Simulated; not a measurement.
The relaxed structure here is a generated cell of AlAs: the first start was made by placing the elements on the sites of a structure type, and the end was not matched to a known phase here, so it may be hypothetical. Known forms of AlAs include space group No. 216.

A relaxed structure of AlAs. Space group I4mm (No. 107). Method: PBEsol (plane waves to 420 eV, PAW, scalar-relativistic).

```xyz
2
Lattice="-1.7800 1.7800 3.0913 1.7800 -1.7800 3.0913 1.7800 1.7800 -3.0913" Properties=species:S:1:pos:R:3 pbc="T T T"
Al     0.0000     0.0000     5.8634
As     0.0000     0.0000     2.1512
```

For AlAs, the volume per atom is 19.59 Å³ and the density is 4.32 g/cm³. The band gap is no gap (metallic) and the density of states at the Fermi level comes out as about 0.33 states/eV/atom (0.05 eV Fermi–Dirac broadening, 18×18×18 k-mesh). The shortest distances is Al–As 2.47 Å; Al–Al 3.56 Å; As–As 3.56 Å and the k-mesh comes out as 18×18×18.

Band energies at high-symmetry points (eV from the Fermi level; labels of this space group; no spin-orbit coupling), from −5 eV up to 2.8 eV:

```json
[
 {"point": "Γ", "energies": "-0.16 -0.08 -0.08 1.55"},
 {"point": "X", "energies": "-3.55 -2.84 -1.36 1.75"},
 {"point": "P", "energies": "-4.66 -4.66 -3.72 0.65"},
 {"point": "N", "energies": "-1.73 0.34 1.63"},
 {"point": "M", "energies": "-1.62 -1.62 0.12"},
 {"point": "S", "energies": "-4.67 -0.62 2.55"},
 {"point": "S0", "energies": "-4.67 -0.62 2.55"},
 {"point": "R", "energies": "-4.80 -3.34 1.04"}
]
```

No spin polarisation in the result.

It was reached from a disturbed copy of a P-6m2 (No. 187) cell (AFLOW prototype AB_hP2_187_d_a (B_h, as in WC)), against which it lies -0.15 eV/atom.
